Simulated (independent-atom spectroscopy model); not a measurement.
## ErAg: ion backscattering

Material: ErAg, density 10.008 g/cm³ (from a cell in the Crystallography Open Database). Calculated for a thin film: kinematic factor at the mean atomic weight, Rutherford cross section in the laboratory frame with L'Ecuyer screening, area = atoms × cross section. Energy loss, isotope splitting and nuclear resonances are left out, resolution is ideal, and atoms about as light as the ion give no peak.

Conditions: 1.5 MeV ⁴He ions, scattering angle 170°.

```csv
energy (keV),assignment,relative intensity,kinematic factor,cross section (b/sr)
1294,Ag,48.0,0.8630,5.09
1364,Er,100.0,0.9094,10.6
```

Q: How do the shares of the listed intensity compare with the atomic fractions?

A: Er: 67.5 % of the intensity, 50.0 % of the atoms; Ag: 32.5 % of the intensity, 50.0 % of the atoms. The Rutherford cross section grows roughly as Z².
